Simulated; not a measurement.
AlGa3As4:
Space group P-4m2 (No. 115); a = 4.0076 Å, b = 4.0076 Å, c = 11.3115 Å, α = 90.00°, β = 90.00°, γ = 90.00°

| atom | site | symmetry | x | y | z |
|---|---|---|---|---|---|
| Ga | 2e | 2mm. | 0.0000 | 0.0000 | 0.2496 |
| As | 2g | 2mm. | 0.0000 | 0.5000 | 0.1248 |
| Ga | 1b | -4m2 | 0.5000 | 0.5000 | 0.0000 |
| As | 2g | 2mm. | 0.5000 | 0.0000 | 0.3749 |
| Al | 1c | -4m2 | 0.5000 | 0.5000 | 0.5000 |

Relaxed with PBEsol.

**Question.** Decompose the optical modes at the zone centre into irreducible representations, and say which are infrared and Raman allowed.

**Answer.** Point group -42m: Γ_opt = 3A1 + 4B2 + 7E. Infrared: B2, E. Raman: A1, B2, E.

**Question.** Assign frequencies (DFPT, DFT-PBEsol with PAW potentials; without the LO–TO term).

**Answer.** E 66, E 70, E 80, A1 127, B2 138, A1 214, B2 241, E 244, E 249, E 257, B2 265, A1 270, E 345, B2 376 cm⁻¹.

Subscripts of B labels follow the axes of the standard setting.

The start of the workflow was typed in or built on a structure type; neither database checked (COD, Materials Project) lists it. Whether it is the stable phase at ambient conditions was not checked. The PBEsol relaxation kept the symmetry of its start; whether a distortion lowers the energy is not shown.

Potentials: the earlier of the program's two PAW sets. The files were generated under PBE; for other functionals the program regenerates the frozen cores, and for LDA and PBEsol the local potential too.
